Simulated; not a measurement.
CaO in space group P6_3/mmc (No. 194; Ca on 2d, O on 2c) under volume change, plane-wave PAW PBEsol, shape and atoms relaxed at each volume.

```csv
V (Å³/atom),E − E(relaxed) (meV/atom),P (GPa),gap on the k-mesh (eV)
14.622,44.5,10.71,3.49
15.104,?,?,?
15.586,?,?,?
16.068,0.0,0.00,3.14
16.550,4.0,-2.57,3.03
17.032,15.1,-4.77,2.92
17.514,32.3,-6.63,2.82
```

What belongs in the gaps?


- 15.104, E − E(relaxed) (meV/atom): 18.7
- 15.104, P (GPa): 6.56
- 15.104, gap on the k-mesh (eV): 3.37
- 15.586, E − E(relaxed) (meV/atom): 4.4
- 15.586, P (GPa): 3.02
- 15.586, gap on the k-mesh (eV): 3.25

What does a third-order Birch–Murnaghan fit give for V₀, B₀ and B′?

V₀ = 16.07 Å³/atom, B₀ = 92.7 GPa, B′ = 4.3.

How does the gap respond to pressure near equilibrium?

dE_g/d ln V ≈ -3.7 eV, so dE_g/dP = −(dE_g/d ln V)/B₀ ≈ 40 meV/GPa (for the gap sampled on this mesh).

The start of the workflow was typed in or built on a structure type; the Crystallography Open Database copy checked does not list it. It is not the phase usual at ambient conditions (space group No. 225). The cell was relaxed with PBEsol under the symmetry of its start; of distortions, only those at the zone centre were tested.

Potentials: the earlier of the program's two PAW sets. The files were generated under PBE; for other functionals the program regenerates the frozen cores, and for LDA and PBEsol the local potential too.
